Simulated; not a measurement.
MoAs$_{4}$Ge$_{2}$:
```xyz
7
Lattice="3.6475 0.0000 0.0000 -1.8237 3.1588 0.0000 0.0000 0.0000 46.0000" Properties=species:S:1:pos:R:3 pbc="T T F"
As     0.0000     2.1059    17.9867
Ge     1.8237     1.0529    19.1375
As     1.8237     1.0529    21.5408
Mo     0.0000     0.0000    23.0000
As     1.8237     1.0529    24.4592
Ge     1.8237     1.0529    26.8625
As     0.0000     2.1059    28.0133
```
Free-standing layer in the xy plane with vacuum along z and no interaction between images.

Relaxed with r²SCAN+D4.

All from r²SCAN+D4 in a plane-wave PAW code, unless another level is named. Give the electron effective mass, in the valley at K.

0.47 mₑ.

Predict the electron affinity (Kohn–Sham).

4.59 eV.

Give the ionisation potential (Kohn–Sham).

5.18 eV.

Next, the electron effective mass with spin–orbit coupling, in the valley at K?

0.39 mₑ.

Space group P-6m2 (MA2Z4 (prismatic core, outer Z over the empty site)-type). The layer was typed in or built on a layer type; whether it exists free-standing was not checked. The cell was relaxed with r²SCAN+D4 under the symmetry of its start; its stability against distortions is not shown here. No spin polarisation was allowed. Spin–orbit coupling is left out wherever it is not named.

Potentials: the later of the program's two PAW sets.

Edges and masses are those of Kohn–Sham bands, whose gap is no quasiparticle gap.
